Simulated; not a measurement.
RuW:
```
CELL_PARAMETERS angstrom
      2.77076     0.00000     0.00000
      0.00000     2.77076     0.00000
      0.00000     0.00000     3.78989
ATOMIC_POSITIONS crystal
  Ru 0.50000 0.50000 0.50000
  W  0.00000 0.00000 0.00000
```

Relaxed with PBEsol. Special points in fractions of this cell's reciprocal vectors: Γ (0.000, 0.000, 0.000); X (0.000, 0.500, 0.000); M (0.500, 0.500, 0.000); Z (0.000, 0.000, 0.500); R (0.000, 0.500, 0.500); A (0.500, 0.500, 0.500).

Question: List the band energies nearest the Fermi level at these points for PBEsol with spin–orbit coupling (plane waves, PAW).

Answer: In eV from the Fermi level; about four levels below and three above (degenerate sets whole), none deeper than 8.9 eV; points with the same levels are listed once.

```json
[
 {"k": "Γ", "below": "-1.91 -1.91 -1.29 -1.29", "above": "0.33 0.33 1.44 1.44"},
 {"k": "X", "below": "-1.15 -1.15 -0.33 -0.33", "above": "0.71 0.71 2.44 2.44"},
 {"k": "M", "below": "-5.40 -5.40 -5.36 -5.36", "above": "2.03 2.03 2.43 2.43"},
 {"k": "Z", "below": "-0.71 -0.71 -0.62 -0.62", "above": "0.09 0.09 0.64 0.64"},
 {"k": "R", "below": "-2.00 -2.00 -1.04 -1.04", "above": "0.51 0.51 1.20 1.20"},
 {"k": "A", "below": "-2.43 -2.43 -0.48 -0.48", "above": "1.78 1.78 2.05 2.05"}
]
```

Space group P4/mmm (L1₀ or tetragonal B2). The cell is a constructed one: a structure type filled with these elements; neither database checked (COD, Materials Project) lists it. Whether it is the stable phase at ambient conditions was not checked. The cell was relaxed with PBEsol under the symmetry of its start; whether a distortion lowers the energy is not shown. The run is not spin-polarised.

Potentials: the earlier of the program's two PAW sets. The files were generated under PBE; for other functionals the program regenerates the frozen cores, and for LDA and PBEsol the local potential too.
